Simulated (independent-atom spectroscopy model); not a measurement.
Line intensities are computed for a thin foil, without absorption or detector efficiency. Only a fixed set of main lines is modelled (Kα, Kβ; from Sc Lℓ, Lη, Lα, Lβ1-4,6,15, Lγ1-3; from Gd Mα and Mβ, which are rough), and Siegbahn partners within 80 eV are merged at their weighted mean. Lines under 0.5 % are left out. Conditions: 200 keV beam, spectrum up to 10 keV.

Question: Which composition gives this spectrum?

```
energy (keV)  relative intensity
       0.957                 5.2
       0.984                 2.2
       1.098               100.0
       1.125                45.5
       1.193                 5.6
       1.291                34.7
       1.328                13.1
       5.743                 2.1
       6.491                50.4
       6.534                0.60
       7.204                 4.2
       7.248                22.2
       7.370                 5.9
       7.636                 8.5
       8.426                 3.9
       8.737                 2.5
       9.243                92.1
```

In this model the signal per atom, relative to the largest, is 0.993 for the peak at 1.098, 1.00 for the peak at 6.491.

A. Dy₅Ga₃
B. DyGa₂
C. DyGa₃
D. DyGa₆

Answer: B. Assignments: 0.957 Ga Lℓ, 0.984 Ga Lη, 1.098 Ga Lα1,2, 1.125 Ga Lβ1, 1.193 Ga Lβ3,4, 1.291 Dy Mα1,2, 1.328 Dy Mβ, 5.743 Dy Lℓ, 6.491 Dy Lα1,2, 6.534 Dy Lη, 7.204 Dy Lβ4, 7.248 Dy Lβ1, 7.370 Dy Lβ3, 7.636 Dy Lβ2,15, 8.426 Dy Lγ1, 8.737 Dy Lγ2,3, 9.243 Ga Kα1,2. Intensity over signal per atom gives Ga 100.0/0.993 ≈ 100, Dy 50.4/1.00 ≈ 50, in the ratio 2 : 1.
